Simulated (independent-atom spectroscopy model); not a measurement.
# SnF₂: X-ray fluorescence

Material: SnF₂, density 4.788 g/cm³ (from a cell in the Crystallography Open Database). Simulated primary fluorescence of a thick homogeneous sample (Sherman equation, xraylib cascade cross sections); no secondary enhancement or detector response. Only a fixed set of main lines is modelled (Kα, Kβ; from Sc Lℓ, Lη, Lα, Lβ1-4,6,15, Lγ1-3; from Gd Mα and Mβ, which are rough), and Siegbahn partners within 80 eV are merged at their weighted mean. Lines under 1 keV or 0.3 % are left out.

Conditions: 8.048 keV photons, incidence 30°, take-off 60° from the surface.

```
energy (keV)  assignment  relative intensity  depth (μm)
       3.045       Sn Lℓ                 3.1         2.1
       3.272       Sn Lη                 1.3         2.4
       3.443    Sn Lα1,2               100.0         2.6
       3.663      Sn Lβ1                54.4         2.8
       3.734    Sn Lβ3,4                24.4         2.8
       3.792      Sn Lβ6                0.86         2.9
       3.905   Sn Lβ2,15                13.9         3.0
       4.132      Sn Lγ1                 4.2         1.8
       4.376    Sn Lγ2,3                 2.7         1.6
```

The depth is the 1/e sampling depth of each line in this geometry.

No peak is listed for F: its lines are not excited, lie outside the range or fall under the cut.
